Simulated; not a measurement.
How far is this In2P from the hull?

Method: DFT PBE, scalar-relativistic, plane waves, PAW. Settings: cutoff 420 eV, Γ-centred meshes spaced at most about 0.3 Å⁻¹, and about 0.25 Å⁻¹ or finer for metals (2π included), Gaussian smearing. No spin polarisation.

The zero of energy is the elements' standard structures at the same level; no fitted shifts are applied. The references include black phosphorus.

All energies are static (0 K, no zero-point motion). The reference form of P is held partly by dispersion forces, which this level lacks.

The competitors are the elements and 2 reference phases of this chemical system (from databases or known types: InP, InP3), relaxed at the same level; other known phases may be missing.

The candidate was reached from: 4-, 6-connected net, elements by coordination.

```
In P
1.0
    -4.32952    4.32952    2.08817
     4.32952   -4.32952    2.08817
     4.32952    4.32952   -2.08817
In P
4 2
Direct
  0.37500 0.62500 0.75000
  0.37500 0.12500 0.75000
  0.37500 0.62500 0.25000
  0.87500 0.62500 0.25000
  0.00000 0.00000 0.00000
  0.75000 0.25000 0.50000
```

The lowest competing mixture at this composition:

| phase | space group | source | share of atoms | ΔE_f (eV/atom) |
| --- | --- | --- | --- | --- |
| In | - | element | 0.3333 | -0.0017 |
| InP | F-43m (No. 216) | Materials Project | 0.6667 | -0.245 |

The lowest database cell of In (-0.0017) lies slightly below the reference, hence the non-zero entry.

Q: What are the hull's energy here, the candidate's formation energy and its margin?

A: The hull lies at -0.164 eV/atom, the weighted sum of the last column. The candidate has 0.216 eV/atom, which is 0.38 eV/atom above it. The candidate matches no cell in the subsets of the Crystallography Open Database and the Materials Project at hand. The margin is far too high for a likely synthesis.
